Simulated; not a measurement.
SiO$_{2}$ (rutile), relaxed with HSE06 (plane waves, PAW): a = b = 4.180 Å, c = 2.661 Å, α = β = γ = 90.00°.

* **gap (eV)**: 7.77
* **B₀ by P(V) fit (GPa)**: 297

Q: The same phase is relaxed and computed with r²SCAN in the same code. What are the cell and these values now?

A: a = 4.185 Å, b = 4.185 Å, c = 2.668 Å, α = 90.00°, β = 90.00°, γ = 90.00°.

* **gap (eV)**: 6.53
* **B₀ by P(V) fit (GPa)**: 296

Not the usual ambient phase: SiO2, rutile. All cells were relaxed under the symmetry of their starts (and spin orders); stability against distortions was not tested throughout.

Potentials: the earlier of the program's two PAW sets. The files were generated under PBE; for other functionals the program regenerates the frozen cores, and for LDA and PBEsol the local potential too.

The program is a plane-wave DFT code.
